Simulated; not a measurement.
## C₂PtS₂ in C2/m

```cif
data_C12Pt6S12
_chemical_formula_sum 'C12 S12 Pt6'
_space_group_name_H-M_alt 'C2/m'
_space_group_IT_number 12
_space_group_name_Hall '-C 2y'
_cell_length_a 14.99539
_cell_length_b 8.66773
_cell_length_c 3.69100
_cell_angle_alpha 90.000
_cell_angle_beta 99.030
_cell_angle_gamma 90.000
loop_
_atom_site_label
_atom_site_type_symbol
_atom_site_symmetry_multiplicity
_atom_site_Wyckoff_symbol
_atom_site_fract_x
_atom_site_fract_y
_atom_site_fract_z
_atom_site_occupancy
C1 C 8 j 0.45375 0.36030 0.01067 1
C2 C 4 i 0.09392 0.00000 0.01490 1
S1 S 8 j 0.40262 0.19276 0.13787 1
S2 S 4 i 0.21080 0.00000 0.14299 1
Pt1 Pt 2 b 0.00000 0.50000 0.00000 1
Pt2 Pt 4 e 0.25000 0.25000 0.00000 1
```

### Question
Decompose the zone-centre vibrations into irreducible representations and say which are IR or Raman active.

### Answer
Point group 2/m, 15 atoms in the primitive cell, 45 modes. Γ = 10Ag + 8Bg + 12Au + 15Bu. Acoustic: Au + 2Bu. IR active: 11Au + 13Bu. Raman active: 10Ag + 8Bg. Silent: none. (Labels as in phonopy's character tables, standard setting.)

### Question
Can this crystal be polar, piezoelectric or chiral, and how many independent tensor components has it?

### Answer
```
Item                                                                                                        Result
------------------------  ----------------------------------------------------------------------------------------
Point group                                                                                                    2/m
Centre of inversion                                                                                            yes
Chiral (Sohncke) group                                                                                          no
Spontaneous polarisation                                                                                 forbidden
Dielectric tensor                                                       4 independent; non-zero ε11, ε22, ε33, ε13
Piezoelectric tensor                                                                                      all zero
Elastic tensor            13 independent; non-zero C11, C12, C13, C15, C22, C23, C25, C33, C35, C44, C46, C55, C66
```

(Cartesian frame: b along y, a along x; Voigt indices.)

Cell and atoms are relaxed ones (PBE+D3(BJ), not spin-polarised). These elements were put into this structure type; it need not be a real phase. (spglib and pymatgen; tolerance 0.01 Å.)
